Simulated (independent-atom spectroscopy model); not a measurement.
## LaZn₅: electron backscattering and penetration

Material: LaZn₅, density 7.023 g/cm³ (from a cell in the Crystallography Open Database). Simulated by single-scattering Monte Carlo in a thick homogeneous target (6000 tracks per energy, so values carry statistical noise): Dirac partial-wave elastic cross sections of free atoms and continuous slowing down by the Joy-Luo formula, without straggling or secondary electrons. Tracks are followed down to 3 % of the beam energy or 100 eV, whichever is larger.

Beam tilt 60° from the normal.

```tsv
beam (keV)	backscatter coefficient	mean exit energy / beam energy	depth holding 99 % of tracks (nm)	median deposition depth (nm)	radius holding 90 % of exits (nm)
3	0.50	0.75	61	14	37
10	0.54	0.78	380	98	240
15	0.53	0.79	760	200	450
```

Run: 0.70 s of CPU time on 1 thread of Intel(R) Xeon(R) Processor @ 2.60GHz (shared host), peak memory 0.87 GiB.
